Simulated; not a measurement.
PaAs3 in the AuCu3-type structure

Computed with an electronic-structure code (plane waves, PAW, 420 eV cutoff): PBEsol, scalar-relativistic, collinear spin, Γ-centred 8×8×8 mesh, 0.05 eV Gaussian smearing. The datasets are the program's generated set soft_2.

```cif
data_structure
_symmetry_space_group_name_H-M 'P 1'
_symmetry_Int_Tables_number 1
_cell_length_a 4.2427
_cell_length_b 4.2427
_cell_length_c 4.2427
_cell_angle_alpha 90.000
_cell_angle_beta 90.000
_cell_angle_gamma 90.000
_cell_volume 76.37
loop_
_atom_site_label
_atom_site_type_symbol
_atom_site_fract_x
_atom_site_fract_y
_atom_site_fract_z
_atom_site_occupancy
Pa1 Pa 0.00000 0.00000 0.00000 1
As1 As 0.00000 0.50000 0.50000 1
As2 As 0.50000 0.50000 0.00000 1
As3 As 0.50000 0.00000 0.50000 1
```

The start was a prototype's sites filled with these elements, not a measured cell.

Magnetic state: non-magnetic, site spin moments none.

The cell above was scaled in volume, its shape and atoms being fixed by the lattice's symmetry. Energies are counted from the cell above.

| V (Å³/atom) | ΔE (meV/atom) | P from the stress (GPa) |
| --- | --- | --- |
| 18.330 | 11.34 | 5.03 |
| 18.711 | 2.59 | 2.33 |
| 19.093 | 0.00 | -0.11 |
| 19.475 | 2.92 | -2.29 |
| 19.857 | 10.76 | -4.25 |

Question: Do the energies and the pressures agree? Compare −ΔE/ΔV between neighbouring points (1 meV/Å³ = 0.1602 GPa) with the mean of their pressures.

Answer: 
```csv
interval (Å³/atom),−ΔE/ΔV (GPa),mean P (GPa)
18.33 to 18.71,3.7,3.7
18.71 to 19.09,1.1,1.1
19.09 to 19.48,-1.2,-1.2
19.48 to 19.86,-3.3,-3.3
```
They differ by 0.03 GPa at most.

Question: What do the two routes give for V0, B0 and B0′?

Answer: A third-order Birch–Murnaghan fit of the energies: V0 = 19.07 Å³/atom, B0 = 116 GPa, B0′ = 4.6. A polynomial of P in ln V, with B = −dP/d ln V at P = 0: V0 = 19.08 Å³/atom, B0 = 116 GPa, B0′ = 4.4.

B0·V0 = 116.0 GPa × 19.07 Å³ = 13.81 eV/atom sets the scale: near the minimum ΔE ≈ ½ B0 V0 x², with x = V/V0 − 1, and a pressure of 1.2 GPa squeezes the volume by about 1 %. At the ends of the curve: x = −3.9 % predicts 10.5 meV/atom and the run gives 11.3; x = +4.1 % predicts 11.6 meV/atom and the run gives 10.8. The lopsidedness is anharmonic: atoms resist being pushed together more than being pulled apart.

Scalar-relativistic only: spin–orbit splittings of the heavy atoms' levels are missing. The starting moments died out; a magnetic state reached from other starts isn't excluded. The run is a metal.

Run times: 5 of the runs behind this (inputs of 4 atoms) took 11 to 23 s of wall time each (median 11 s), on 4 threads (processor not recorded). Launch command: `dft run input.yaml --threads 4 --pin off --max-ram 4096MiB --backend cpu --events-out ev --progress --plain --runs-dir out`. The program was a development build.
